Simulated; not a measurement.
CoSi in space group P2_13 (No. 198; Co on 4a, Si on 4a) at seven volumes, r²SCAN (plane waves, PAW), atoms relaxed at each in a fixed cubic cell. One row is withheld.

| V (Å³/atom) | P (GPa) |
|---|---|
| 9.575 | 28.93 |
| 9.891 | 17.61 |
| 10.206 | 8.05 |
| 10.522 | -0.01 |
| 10.838 | -6.77 |
| 11.153 | -12.41 |
| 11.469 | ? |

**Question.** Fit the shown pressures and predict the withheld one.

**Answer.** Third-order Birch–Murnaghan: P = (3/2)B₀(x^(7/2) − x^(5/2))[1 + (3/4)(B′ − 4)(x − 1)] with x = (V₀/V)^(2/3). Least squares on the six rows gives V₀ = 10.522 Å³/atom, B₀ = 245.1 GPa, B′ = 4.74. At V = 11.469, x = 0.9442 and P = -17.23 GPa. The run itself gave -17.01 GPa.

Symmetry was held in the r²SCAN relaxation. No spin polarisation was allowed.

Potentials: the earlier of the program's two PAW sets. The files were generated under PBE; for other functionals the program regenerates the frozen cores, and for LDA and PBEsol the local potential too.
